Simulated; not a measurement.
Input file:

```yaml
crystal:
  lattice:
    - [5.6968103907, -0.00466113, -0.0255225291]
    - [-0.0039357128, 4.752421246, -0.0104632366]
    - [-1.4002732175, -0.0216172032, 10.2658087836]
  atoms:
    - { symbol: Na, position: [-0.001805676, 0.5008000584, 0.4982569295] }
    - { symbol: Na, position: [-0.0015776884, -0.0009604867, -0.0020126373] }
    - { symbol: Sb, position: [0.4961099942, 0.0077234802, 0.50182749] }
    - { symbol: Sb, position: [0.7619192282, 0.5175985832, 0.7482473403] }
    - { symbol: Sb, position: [0.2447511739, 0.0190861917, 0.7518389978] }
    - { symbol: Sb, position: [0.4984669139, 0.5003375246, 0.0020107187] }
    - { symbol: Sb, position: [0.7595076584, 0.9778239995, 0.247945157] }
    - { symbol: Sb, position: [0.2478203731, 0.4771531173, 0.247837706] }
    - { symbol: O, position: [0.7067628814, 0.7118376697, 0.5833753644] }
    - { symbol: O, position: [0.2366587726, 0.8465041786, 0.5779844251] }
    - { symbol: O, position: [0.5176750242, 0.2229354894, 0.6736712707] }
    - { symbol: O, position: [-0.0041266834, 0.2873079405, 0.6838231259] }
    - { symbol: O, position: [0.9977719597, 0.7898164568, 0.815893877] }
    - { symbol: O, position: [0.4798065922, 0.7213832929, 0.8273762984] }
    - { symbol: O, position: [0.76900248, 0.3534651032, 0.9228377056] }
    - { symbol: O, position: [0.2941217415, 0.2078665467, 0.9183561944] }
    - { symbol: O, position: [0.7073864253, 0.7929230943, 0.0836526057] }
    - { symbol: O, position: [0.2307488792, 0.6542312917, 0.0807510818] }
    - { symbol: O, position: [0.5180943337, 0.2724225052, 0.1741921773] }
    - { symbol: O, position: [-0.0014234943, 0.209070962, 0.1845234239] }
    - { symbol: O, position: [0.9990155415, 0.7076875278, 0.3125535514] }
    - { symbol: O, position: [0.4815585432, 0.7773791168, 0.3274789448] }
    - { symbol: O, position: [0.7681969302, 0.147939166, 0.4217795841] }
    - { symbol: O, position: [0.29355764, 0.2976651069, 0.4157967491] }
basis:
  ecutwfc: 420
kpoints:
  mp_grid: { grid: [6, 8, 4] }
hamiltonian:
  xc: pbe
scf:
  occupations: { method: gaussian, width: 0.02 }
output:
  forces: true
  stress: true
  eigenvalues: true
```

Run as
```bash
dft run input.yaml --threads 4 --pin off --max-ram 7168MiB --backend cpu --events-out ev --progress --plain --runs-dir out
```

Computed with DFT PBE, scalar-relativistic, plane waves, PAW.

From the run's log, abridged:

```
Pseudopotentials: kind: paw
Pseudopotential: Na, paw, valence charge 9, recommended cutoff 420 eV (normal)
Pseudopotential: Sb, paw, valence charge 15, recommended cutoff 420 eV (normal)
Pseudopotential: O, paw, valence charge 6, recommended cutoff 420 eV (normal)
Functional definition: PBE
Crystal: 24 atoms, lattice volume = 277.761 Å³
Basis set: ecut = 420 eV, 5439 PW (Γ), exchange–correlation on 80×64×144 points (8 copies of the dense FFT grid, shifted against one another)
Bands: 126, of which v1, the nominal top of the filled ones, is band 102 counted from 1 (101 counted from 0)
Symmetry: 1 space group operations
Space group: P1 (ITA 1), of the structure as read, at distance tolerance 6.5e-5 Å
k-points: 100 of 192 (time reversal used)
Initial density: superposition of atomic densities (neutral atoms: chi_scale 0, normalization atom), corrected by the library's trained network
Initial wavefunctions: pseudopotential atomic-orbital guess
Functional: x = pbe(κ = 0.804, μ = 0.21951497), c = pbe(β = 0.06672455)
SCF iter   1: F=—  HF=-50951.214954 eV  |F-HF|=—  |Δ(HF+E_count)|=         —  Δρ=2.20e-3  dr2=8.54e-3  ethr=1.77e-3  ⟨swp⟩=5.1  Hψ=47391  notcnv=0  defer=1089
SCF iter   2: F=—  HF=-50951.214824 eV  |F-HF|=—  |Δ(HF+E_count)|=   1.30e-4  Δρ=1.19e-3  dr2=1.63e-3  ethr=4.19e-6  ⟨swp⟩=2.0  Hψ=25385  notcnv=0  defer=1710
SCF iter   3: F=—  HF=-50951.215941 eV  |F-HF|=—  |Δ(HF+E_count)|=   1.12e-3  Δρ=4.92e-4  dr2=3.91e-4  ethr=7.98e-7  ⟨swp⟩=2.0  Hψ=15769  notcnv=0  defer=910
automatic band count: iteration 3 solves 118 bands in place of 126: the levels show a gap, and the empty bands left out lie too high to hold charge; the band table lists the bands solved (type scf.n_extra_bands for more)
SCF iter   4: F=—  HF=-50951.216276 eV  |F-HF|=—  |Δ(HF+E_count)|=   3.35e-4  Δρ=1.39e-4  dr2=3.73e-5  ethr=1.92e-7  ⟨swp⟩=2.9  Hψ=20434  notcnv=0  defer=910
SCF iter   5: F=—  HF=-50951.216459 eV  |F-HF|=—  |Δ(HF+E_count)|=   1.83e-4  Δρ=5.39e-5  dr2=6.16e-6  ethr=1.83e-8  ⟨swp⟩=2.0  Hψ=19772  notcnv=0  defer=910
SCF iter   6: F=—  HF=-50951.216462 eV  |F-HF|=—  |Δ(HF+E_count)|=   3.01e-6  Δρ=3.64e-5  dr2=3.07e-6  ethr=3.02e-9  ⟨swp⟩=2.0  Hψ=20393  notcnv=0  defer=910
SCF iter   7: F=—  HF=-50951.216461 eV  |F-HF|=—  |Δ(HF+E_count)|=   3.67e-7  Δρ=7.31e-6  dr2=1.10e-7  ethr=1.51e-9  ⟨swp⟩=2.0  Hψ=16010  notcnv=0  defer=910
SCF iter   8: F=-50951.216461 eV  HF=-50951.216461 eV  |F-HF|=2.53e-8  |Δ(HF+E_count)|=   1.31e-7  Δρ=4.22e-6  dr2=4.04e-8  ethr=4.90e-11  ⟨swp⟩=11.2  Hψ=49657  notcnv=0
SCF 1 converged in 8 iterations: F = -50951.216461 eV  dr2 = 4.04e-8
SCF converged after 8 iterations
Free energy (F): -50951.216461 eV
Harris-Foulkes:  -50951.216461 eV  (|F-HF|=2.53e-8)
Internal energy: -50951.216461 eV  (E = F + TS)
E sigma→0 (E₀):  -50951.216461 eV
Fermi energy:    9.341574 eV
--- Per-component energies (eV) ---
  E_band       = -1275.373524
  E_kinetic    = 4333.372238
  E_local      = -16641.677169  (includes V_loc(G=0)·N_el)
  E_nonlocal   = 3235.306124
  E_hartree    = 6855.643842
  E_xc         = -2092.161521
  E_vxc        = -2191.090584  (∫ρ·V_xc dr)
  E_paw        = -30572.731047  (= ΣΔE_a)
  E_vpaw       = -3722.617871  (= ΣTr[D̂ρ^β])
  E_aug_tail   = 0.038986  (compensation charges beyond the density's cutoff)
  E_ewald      = -16069.007914
  E_smearing   =  0.000000  (= −TS)
--- Forces (eV/Å), atoms counted from 1 ---
  atom   1  Na    -0.02736513     0.06354724    -0.06624968
  atom   2  Na    -0.09819378     0.06795431     0.18269196
  atom   3  Sb     1.10243125    -0.50821597    -0.99744807
  atom   4  Sb    -0.56643676     0.37388802     0.58933487
  atom   5  Sb    -0.76820095    -0.30058628    -0.48508561
  atom   6  Sb     0.54350262     0.19044949    -0.56322911
  atom   7  Sb     0.22557167     0.08657364     1.58722911
  atom   8  Sb    -1.38484147     0.30164174     1.10918301
  atom   9  O     -0.05427356    -0.10990878    -0.10041356
  atom  10  O     -0.63617050    -0.25963033     0.29470664
  atom  11  O     -0.16030010     0.24161362     0.31104386
  atom  12  O      0.70088628    -0.42707920    -0.27171077
  atom  13  O      0.59745853     0.42610172     0.15790277
  atom  14  O      0.11418690    -0.00461165    -0.03541366
  atom  15  O     -0.11628971    -0.24559387     0.02408738
  atom  16  O     -0.15666458    -0.15517537     0.12806362
  atom  17  O     -0.19342218    -0.23477051    -0.81803438
  atom  18  O      0.35093713     0.30236787    -0.88998483
  atom  19  O     -0.10080820     0.24900332    -0.34940177
  atom  20  O      0.22495843     0.09148594    -0.40157478
  atom  21  O      0.40394743    -0.34625707     0.24552931
  atom  22  O      0.11930833    -0.01720835    -0.21724645
  atom  23  O     -0.09264998     0.29717223     0.16232053
  atom  24  O     -0.02758570    -0.08275025     0.40369711
--- Stress (GPa, compression-positive) ---
       10.229590       0.700516       0.157591
        0.700516      12.432812       0.813052
        0.157591       0.813052      15.580165
  P = ⅓ Tr σ = 12.7475 GPa (127.475 kbar)
--- Band table (eV; the first three rows and the last of 100) ---
  k-point 0: bands = ["-39.1098", "-38.9905", "-20.4401", "-20.3967", "-20.3544", "-20.3211", "-20.2606", "-20.2440", "-20.2097", "-20.1996", "-20.1542", "-20.1524", "-20.1374", "-20.1206", "-20.1032", "-20.1011", "-20.0907", "-20.0649", "-20.0503", "-20.0298", "-20.0241", "-19.9924", "-19.9486", "-19.9320", "-19.9126", "-19.8997", "-19.8900", "-19.8872", "-19.8455", "-19.8322", "-19.8224", "-19.7845", "-11.4353", "-11.3913", "-11.1783", "-11.1278", "-11.1122", "-11.0264", "-10.9870", "-10.6989", "-10.3345", "-9.4349", "-9.2336", "-9.1230", "-8.9585", "-8.8809", "-8.8087", "-8.6333", "-8.3662", "-8.1131", "-8.0403", "-7.9034", "-7.6522", "-7.3783", "-1.3317", "-1.2158", "-0.8102", "0.2905",  ...
  k-point 1: bands = ["-39.1098", "-38.9905", "-20.4395", "-20.3964", "-20.3537", "-20.3229", "-20.2625", "-20.2467", "-20.2086", "-20.1993", "-20.1536", "-20.1443", "-20.1376", "-20.1206", "-20.1064", "-20.1005", "-20.0914", "-20.0664", "-20.0505", "-20.0305", "-20.0241", "-19.9922", "-19.9486", "-19.9321", "-19.9122", "-19.8998", "-19.8899", "-19.8874", "-19.8455", "-19.8322", "-19.8224", "-19.7845", "-11.4245", "-11.3829", "-11.1733", "-11.1166", "-11.1120", "-11.0271", "-10.9870", "-10.8524", "-10.1217", "-9.5189", "-9.2496", "-9.1429", "-8.9572", "-8.8621", "-8.8118", "-8.6624", "-8.3484", "-8.1290", "-8.0111", "-7.9123", "-7.6377", "-7.3754", "-1.3410", "-1.2292", "-0.6789", "0.0702",  ...
  k-point 2: bands = ["-39.1098", "-38.9905", "-20.4389", "-20.3960", "-20.3529", "-20.3247", "-20.2648", "-20.2489", "-20.2075", "-20.1989", "-20.1502", "-20.1449", "-20.1278", "-20.1234", "-20.1108", "-20.1004", "-20.0917", "-20.0681", "-20.0506", "-20.0311", "-20.0242", "-19.9921", "-19.9485", "-19.9321", "-19.9117", "-19.9000", "-19.8898", "-19.8877", "-19.8455", "-19.8322", "-19.8224", "-19.7845", "-11.4165", "-11.3699", "-11.1674", "-11.1121", "-11.0723", "-11.0370", "-10.9884", "-10.9839", "-9.8397", "-9.7278", "-9.2631", "-9.1581", "-8.9562", "-8.8434", "-8.7949", "-8.7067", "-8.3313", "-8.1416", "-7.9877", "-7.9197", "-7.6245", "-7.3722", "-1.3461", "-1.2440", "-0.3863", "-0.2971",  ...
  k-point 99: bands = ["-39.1098", "-38.9905", "-20.4268", "-20.4036", "-20.3492", "-20.3149", "-20.2596", "-20.2399", "-20.2144", "-20.1987", "-20.1623", "-20.1580", "-20.1265", "-20.1195", "-20.1054", "-20.0993", "-20.0924", "-20.0647", "-20.0494", "-20.0309", "-20.0226", "-20.0188", "-19.9481", "-19.9328", "-19.9128", "-19.9000", "-19.8898", "-19.8866", "-19.8447", "-19.8320", "-19.8235", "-19.7851", "-11.2933", "-11.1776", "-11.1313", "-11.1218", "-11.0295", "-10.9999", "-10.5251", "-10.4688", "-10.0485", "-9.9584", "-9.3667", "-9.2834", "-9.1559", "-9.0672", "-8.9555", "-8.9055", "-8.5925", "-8.5468", "-7.9180", "-7.8166", "-7.6737", "-7.5876", "-0.4449", "-0.3469", "0.1838", "0.2750",  ...
```

The calculation finished and met its thresholds.

The run took 110 s on 4 threads of Arm Neoverse V1, on a shared host, peak memory 2.5 GiB.